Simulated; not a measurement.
Bi:
```
Bi
1.0
    2.26264     1.30633     3.88363
   -2.26264     1.30633     3.88363
    0.00000    -2.61267     3.88363
Bi
2
Direct
  0.23667   0.23667   0.23667
  0.76333   0.76333   0.76333
```

Relaxed with PBEsol. Special points in fractions of this cell's reciprocal vectors: Γ (0.000, 0.000, 0.000); T (0.500, 0.500, 0.500); H2 (0.758, 0.242, 0.500); H0 (0.500, -0.242, 0.242); L (0.500, 0.000, 0.000); S0 (0.371, -0.371, 0.000); S2 (0.629, 0.000, 0.371); F (0.500, 0.000, 0.500).

Problem. List the band energies nearest the Fermi level at these points for plane-wave PAW PBEsol.

Solution. In eV from the Fermi level; about four levels below and three above (degenerate sets whole), none deeper than 8.9 eV; points with the same levels are listed once.

```
k                     below           above
--  -----------------------  --------------
Γ   -7.41 -1.51 -1.24 -1.24  2.73 3.05 3.05
T         -0.85 -0.53 -0.53  0.53 0.53 0.57
H2        -4.20 -4.14 -0.30  0.67 5.09 5.10
L   -1.17 -1.03 -0.28 -0.26  0.38 0.81 7.65
S0        -4.51 -2.55 -2.54  3.08 3.17 4.61
F         -4.87 -3.13 -2.99  2.40 5.05 5.40
```

Space group R-3m (A7 (α-As type)). Symmetry was held in the PBEsol relaxation. The Fermi level of a semimetal is unsure by some 0.05 eV on such meshes. Spin–orbit coupling is left out wherever it is not named.

Potentials: the earlier of the program's two PAW sets. The files were generated under PBE; for other functionals the program regenerates the frozen cores, and for LDA and PBEsol the local potential too.
